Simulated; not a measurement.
## What DFT gives for AlAg

```
Al Ag
1.0
     3.02117    0.00000    0.00000
    -1.51059    2.61641    0.00000
    -1.51059    0.87214    9.09903
Al Ag
2 2
Direct
  0.37457 0.62543 0.12371
  0.62543 0.37457 0.87629
  0.87820 0.12180 0.63460
  0.12180 0.87820 0.36540
```

Level: PBE, no spin polarisation; 420 eV; 10×10×10 Γ-centred mesh; fermi-dirac occupations (width 0.1 eV); the program, fixed geometry.

Question: Is the cell too large or too small?

Answer: The pressure is -4.0 GPa (compression positive), so with the atoms held at these fractions the cell would first shrink.

Question: Metal or insulator?

Answer: It is a metal, with about 0.86 states/eV a cell as the mean within 0.25 eV of the Fermi level, mostly Al p (49 %), Al s (16 %) and Ag s (15 %).

Question: Where is the largest force?

Answer: The largest is on Al1 (and as large on other atoms): 0.18 eV/Å, components (0.00, 0.00, 0.18). It makes 38° with the line to a nearest neighbour, Ag4 at 2.81 Å, pointing towards it.

Question: How is the charge shared?

Answer: Bader charges in e: Al +0.35, Ag -0.35. In the mean Al gives up most and Ag takes most.

Origin: a database entry at a rescaled volume.

Time and hardware: the run behind this (4 atoms in its input) took 42 s (wall time) on one thread (processor not recorded). The program was a development build.
